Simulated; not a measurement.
**MgB2: stiffness from a series of strains**

```xyz
3
Lattice="3.0850 0.0000 0.0000 -1.5425 2.6717 0.0000 0.0000 0.0000 3.5230" Properties=species:S:1:pos:R:3 pbc="T T T"
Mg    0.0000    0.0000    0.0000
B     0.0000    1.7811    1.7615
B     1.5425    0.8906    1.7615
```

Atoms are numbered in the order listed.

The geometry is COD entry 1000026, unchecked; take it as a test cell.

Method: DFT, LDA, all-electron LAPW, scalar-relativistic.

Sampling and basis: a Γ-centred 12×12×9 k mesh, Fermi–Dirac smearing of 0.05 eV, basis error target 0.5 meV/atom, no spin polarisation.

The strain is applied along the Cartesian axes of the cell as listed (the other components stay zero). Fractional coordinates are held (clamped ions).

σ is the change of stress from the unstrained cell, whose pressure is -7.60 GPa (positive in compression); in σ tension is positive, so slopes are stress–strain coefficients at that pressure. In a metal the k mesh adds noise.

Only quantities that a quadratic follows smoothly over the whole series are listed; rougher ones are left out.

```tsv
εzz	σzz (GPa)	σxx (GPa)
-0.0300	-8.30	-0.48
-0.0100	-2.60	-0.15
0.0000	0.00	0.00
0.0100	2.39	0.19
0.0200	4.62	0.39
0.0300	6.75	0.56
```

Question: Fit the series and read off the stiffness at zero strain.

Answer: Least-squares fits y = p0 + p1 x + p2 x² to the rows give σzz (GPa): p1 = 250, p2 = -850; σxx (GPa): p1 = 17.4, p2 = 33. So C33 = 250 GPa and C13 = 17 GPa, for these axes.

Question: One run, at εzz = -0.0200, is withheld. Predict its row.

Answer: The fits give -5.37, -0.32; the run gave -5.41, -0.28.

Cost: 7 timed runs behind this (inputs of 3 atoms) took 8 to 14 s of wall time each (median 8.7 s), on one thread of Intel Xeon 6975P-C (Granite Rapids) or Intel Xeon Platinum 8488C (Sapphire Rapids). Launch command: `dft run input.yaml --threads 1 --pin off --max-ram 6144MiB --backend cpu --events-out ev --progress --plain --runs-dir out`. The hosts were shared, so the times are rough. The program was a development build.
